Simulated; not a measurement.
In the unnamed program at the r²SCAN level (PAW), HfO2 in the fluorite structure (Fm-3m) relaxes to a = 5.058 Å. Hf has 8 nearest neighbours from 2.19 Å (cubic); O has 4 nearest neighbours from 2.19 Å (tetrahedral). Against the elements it lies at -3.69 eV/atom, with no fitted shifts.

The Kohn–Sham gap is 4.30 eV (direct). The valence maximum lies at X and the conduction minimum at X (3 equivalent valleys). The screened hybrid HSE06 puts the gap at 5.41 eV. Gap from r²SCAN with spin–orbit coupling: 4.31 eV. The electron mass is 0.76, 0.76, 1.2 mₑ (principal values). The hole mass is 0.28, 2.9, 2.9 mₑ (principal values).

An equation-of-state fit gives a bulk modulus of 2710 kbar. The relaxed-ion elastic constants in GPa are C11 = 599, C12 = 107, C44 = 74.1. The elastic constants imply a Debye temperature near 508 K. Perturbation theory gives ε∞ = 4.91. Letting the ions move raises it to ε0 = 34.9. Born charges are Hf +5.50, O -2.75 e. The phonon dispersion is unstable, down to 180i cm⁻¹. Without the LO–TO term the highest mode at Γ lies at 593 cm⁻¹. Bader charges are Hf +2.77, O -1.39 e.

This is a known high-temperature phase of the composition, computed here at zero pressure and temperature. Symmetry was held in the r²SCAN relaxation. The run is not spin-polarised. The references are the lowest solids computed at this level, not always the standard phases (solids in place of the gases). Spin–orbit coupling is left out wherever it is not named.

Potentials: the later of the program's two PAW sets.
